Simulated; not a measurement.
Mo3Se2S4 in the borrowed Eu3S2F4 type (No. 139): a single-point calculation in a PAW code (r2SCAN+rVV10). The geometry is the r2SCAN+rVV10 minimum.

```yaml
crystal:
  lattice:
    - [-2.0110062235, 2.0110062235, 9.4927315457]
    - [2.0110062235, -2.0110062235, 9.4927315457]
    - [2.0110062235, 2.0110062235, -9.4927315457]
  atoms:
    - { symbol: Mo, position: [0.0, 0.0, 0.0] }
    - { symbol: Mo, position: [0.6512554916, 0.6512554916, 0.0] }
    - { symbol: Mo, position: [0.3487445084, 0.3487445084, 0.0] }
    - { symbol: Se, position: [0.7892931694, 0.7892931694, 0.0] }
    - { symbol: Se, position: [0.2107068306, 0.2107068306, 0.0] }
    - { symbol: S, position: [0.578900043, 0.078900043, 0.5] }
    - { symbol: S, position: [0.078900043, 0.578900043, 0.5] }
    - { symbol: S, position: [0.421099957, 0.921099957, 0.5] }
    - { symbol: S, position: [0.921099957, 0.421099957, 0.5] }
kpoints:
  mp_grid: { grid: [10, 10, 10] }
  band_path:
    path:
      - [0.0, 0.0, 0.0]
      - [0.0, 0.0, 0.5]
      - [0.25, 0.25, 0.25]
      - [0.0, 0.5, 0.0]
      - [0.5, 0.5, -0.5]
      - [0.2612197825, 0.7387802175, -0.2612197825]
      - [-0.2612197825, 0.2612197825, 0.2612197825]
      - [-0.0224395651, 0.0224395651, 0.5]
      - [0.5, 0.5, -0.0224395651]
    npoints: 1
hamiltonian:
  xc: r2scan
  dispersion: rvv10
scf:
  occupations: { method: fermi_dirac, width: 0.03 }
  n_extra_bands: 6
output:
  forces: true
  stress: true
  eigenvalues: true
```

In the abridged output below, numbers in square brackets stand for lines, or ends of lines, that were taken out.
```
[1]
Functional definition: r2SCAN+rVV10
Crystal: 9 atoms, lattice volume = 153.560 Å³
Basis set: ecut = 500 eV, 3915 PW (Γ), FFT grids on a1+a3, a2+a3, a3
Symmetry: 16 space group operations
Space group: I4/mmm (ITA 139)
k-points: 102 of 1000
rVV10 density: all electrons in the spheres
preconditioner: auto → Kerker (q_TF=auto, 2.532 Å⁻¹)  [metal: Δε(μ)=0.006 eV  σ=0.030 eV  ℏωp=22.0 eV]
NSCF: frozen V_eff on 9 k-points
Free energy (F): -29474.627934 eV
Internal energy: -29474.601789 eV  (E = F + TS)
E sigma→0 (E₀):  -29474.614861 eV
Entropy (-TS):   -0.026145 eV (-2.905 meV/atom)
Fermi energy:    13.408431 eV
--- Forces (eV/Å), atoms counted from 1 ---
  atom   1  Mo      0.00000      0.00000      0.00000
  atom   2  Mo      0.00000      0.00000      0.02754
  atom   3  Mo      0.00000      0.00000    -0.02754
  atom   4  Se      0.00000      0.00000      0.01967
  atom   5  Se      0.00000      0.00000    -0.01967
  atom   6  S       0.00000      0.00000      0.00651
  atom   7  S       0.00000      0.00000      0.00651
  atom   8  S       0.00000      0.00000    -0.00651
  atom   9  S       0.00000      0.00000    -0.00651
--- Stress (GPa, compression-positive) ---
[2]
```

Task: Give the withheld lines. They hold the stress, the band count.

Result:
```
[1]
scf.n_extra_bands = 6 over 49 filled bands (N_el = 98.0): the run solves 55 bands
[2]
       -0.250251       0.000000       0.000000
        0.000000      -0.250251       0.000000
        0.000000       0.000000       0.217607
  P = ⅓ Tr σ = -0.0943 GPa (-0.943 kbar)
```

Run as `dft run input.yaml --threads 4 --pin off --max-ram 4608MiB --backend cpu --events-out ev --progress --plain --runs-dir out`.

Task: What wall time did it need on 4 threads of Arm Neoverse V2 (shared host), load about 0.7 per core, and what peak of host memory did it reach?

Result: About 42 s, with a peak of 1.5 GiB.

The calculation is spin-unpolarised, and the structure need not be a phase that has been made.

The runs are scalar-relativistic, without spin-orbit coupling.
